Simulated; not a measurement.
Geometry optimisation: input, command and trajectory.

```yaml
crystal:
  lattice:
    - [1.9801487331, 1.1432394041, 6.4809457644]
    - [-1.9801487331, 1.1432394041, 6.4809457644]
    - [0.0, -2.2864788081, 6.4809457644]
  atoms:
    - { symbol: P, position: [0.0, 0.0, 0.0] }
    - { symbol: As, position: [0.5, 0.5, 0.5] }
    - { symbol: Rh, position: [0.37219724, 0.37219724, 0.37219724] }
    - { symbol: Rh, position: [0.87834234, 0.87834234, 0.87834234] }
    - { symbol: Rh, position: [0.12165766, 0.12165766, 0.12165766] }
    - { symbol: Rh, position: [0.62780276, 0.62780276, 0.62780276] }
basis:
  ecutwfc: 420
kpoints:
  mp_grid: { grid: [12, 12, 12] }
hamiltonian:
  xc: pbe
scf:
  occupations: { method: gaussian, width: 0.1 }
output:
  forces: true
  stress: true
  eigenvalues: true
relax:
  adjacent_minimum: "off"
  f_tol: 0.005
  max_steps: 80
  cell: { stress_tol: 0.05 }
```

```bash
dft run input.yaml --threads 1 --pin off --max-ram 2560MiB --backend cpu --events-out ev --progress --plain --runs-dir out
```

Theory: DFT PBE, scalar-relativistic, plane waves, PAW.

Of 6 frames 6 are shown, positions in Å and forces in eV/Å; the SCF threshold varies from step to step. Steps run on the plane waves of an earlier cell, with a Pulay correction in the pressure. The basis is chosen afresh for the last frame, the zero of the energies, and at times for earlier ones too; energy and pressure step there, also at an unchanged geometry.

```xyz
6
Lattice="1.9801 1.1432 6.4809 -1.9801 1.1432 6.4809 0.0000 -2.2865 6.4809" Properties=species:S:1:pos:R:3:forces:R:3 pbc="T T T" step=1 free_energy_over_end_meV_per_atom=3.91 pressure_GPa=4.32
P     0.0000    0.0000    0.0000    0.0000    0.0000    0.0000
As    0.0000    0.0000    9.7214    0.0000    0.0000    0.0000
Rh    0.0000    0.0000    7.2366    0.0000    0.0000   -0.0131
Rh    0.0000    0.0000   17.0775    0.0000    0.0000   -0.0182
Rh    0.0000    0.0000    2.3654    0.0000    0.0000    0.0182
Rh    0.0000    0.0000   12.2063    0.0000    0.0000    0.0131
6
Lattice="1.9961 1.1525 6.5238 -1.9961 1.1525 6.5238 0.0000 -2.3049 6.5238" Properties=species:S:1:pos:R:3:forces:R:3 pbc="T T T" step=2 free_energy_over_end_meV_per_atom=0.28 pressure_GPa=-0.57
P     0.0000    0.0000    0.0000    0.0000    0.0000    0.0000
As    0.0000    0.0000    9.7857    0.0000    0.0000    0.0000
Rh    0.0000    0.0000    7.2797    0.0000    0.0000    0.0473
Rh    0.0000    0.0000   17.1913    0.0000    0.0000   -0.0030
Rh    0.0000    0.0000    2.3801    0.0000    0.0000    0.0030
Rh    0.0000    0.0000   12.2918    0.0000    0.0000   -0.0473
6
Lattice="1.9943 1.1514 6.5180 -1.9943 1.1514 6.5180 0.0000 -2.3029 6.5180" Properties=species:S:1:pos:R:3:forces:R:3 pbc="T T T" step=3 free_energy_over_end_meV_per_atom=0.16 pressure_GPa=-0.03
P     0.0000    0.0000    0.0000    0.0000    0.0000    0.0000
As    0.0000    0.0000    9.7770    0.0000    0.0000    0.0000
Rh    0.0000    0.0000    7.2758    0.0000    0.0000    0.0036
Rh    0.0000    0.0000   17.1753    0.0000    0.0000   -0.0020
Rh    0.0000    0.0000    2.3787    0.0000    0.0000    0.0020
Rh    0.0000    0.0000   12.2782    0.0000    0.0000   -0.0036
6
Lattice="1.9946 1.1516 6.5153 -1.9946 1.1516 6.5153 0.0000 -2.3031 6.5153" Properties=species:S:1:pos:R:3:forces:R:3 pbc="T T T" step=4 free_energy_over_end_meV_per_atom=0.16 pressure_GPa=0.01
P     0.0000    0.0000    0.0000    0.0000    0.0000    0.0000
As    0.0000    0.0000    9.7729    0.0000    0.0000    0.0000
Rh    0.0000    0.0000    7.2726    0.0000    0.0000    0.0046
Rh    0.0000    0.0000   17.1674    0.0000    0.0000    0.0059
Rh    0.0000    0.0000    2.3783    0.0000    0.0000   -0.0059
Rh    0.0000    0.0000   12.2731    0.0000    0.0000   -0.0046
6
Lattice="1.9948 1.1517 6.5135 -1.9948 1.1517 6.5135 0.0000 -2.3034 6.5135" Properties=species:S:1:pos:R:3:forces:R:3 pbc="T T T" step=5 free_energy_over_end_meV_per_atom=0.15 pressure_GPa=0.01
P     0.0000    0.0000    0.0000    0.0000    0.0000    0.0000
As    0.0000    0.0000    9.7703    0.0000    0.0000    0.0000
Rh    0.0000    0.0000    7.2708    0.0000    0.0000    0.0014
Rh    0.0000    0.0000   17.1629    0.0000    0.0000    0.0045
Rh    0.0000    0.0000    2.3778    0.0000    0.0000   -0.0045
Rh    0.0000    0.0000   12.2698    0.0000    0.0000   -0.0014
6
Lattice="1.9948 1.1517 6.5135 -1.9948 1.1517 6.5135 0.0000 -2.3034 6.5135" Properties=species:S:1:pos:R:3:forces:R:3 pbc="T T T" step=6 free_energy_over_end_meV_per_atom=0.00 pressure_GPa=0.01
P     0.0000    0.0000    0.0000    0.0000    0.0000    0.0000
As    0.0000    0.0000    9.7703    0.0000    0.0000    0.0000
Rh    0.0000    0.0000    7.2708    0.0000    0.0000    0.0013
Rh    0.0000    0.0000   17.1629    0.0000    0.0000    0.0045
Rh    0.0000    0.0000    2.3778    0.0000    0.0000   -0.0045
Rh    0.0000    0.0000   12.2698    0.0000    0.0000   -0.0013
```

It took 4.7 min on 1 thread of Arm Neoverse V1 (shared host), peak memory 0.83 GiB.